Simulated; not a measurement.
A: Ag (hcp, Mg type), a = b = 2.9027 Å, c = 4.7501 Å, α = β = 90.00°, γ = 120.00°
B: NbSi$_{2}$ (space group P6_422), a = 4.7929 Å, b = 4.7929 Å, c = 6.5854 Å, α = 90.00°, β = 90.00°, γ = 120.00°
C: Ca₃SnH₂ (space group Cmcm), a = 8.8485 Å, b = 11.3620 Å, c = 5.2354 Å, α = β = γ = 90.00°
D: Sr(AlTe₂)₂ (space group I422), a = b = 8.4014 Å, c = 6.7162 Å, α = β = γ = 90.00°

Scan: energy against volume (even scaling of the relaxed cell, symmetry kept). All come from one method, each on a k mesh of its own. All were relaxed with their symmetry unable to fall. NbSi2 is run without spin polarisation. Spin-orbit coupling is left out. This is one of several known forms of Ag; the measured ambient cells at hand have space group No. 225. This structure of Sr(AlTe2)2 comes from the Materials Project and wasn't matched to a measured cell, so whether it has been observed is unchecked.

Q: Order them by bulk modulus at fixed cell shape (fitted) (lowest first) at the level r2SCAN (plane waves to 500 eV, PAW, scalar-relativistic).

A: D (27.3 GPa), C (39.3 GPa), A (102 GPa), B (185 GPa)

(A scan under strain: stresses follow from slopes of the energy per volume, elastic moduli from its curvatures.)
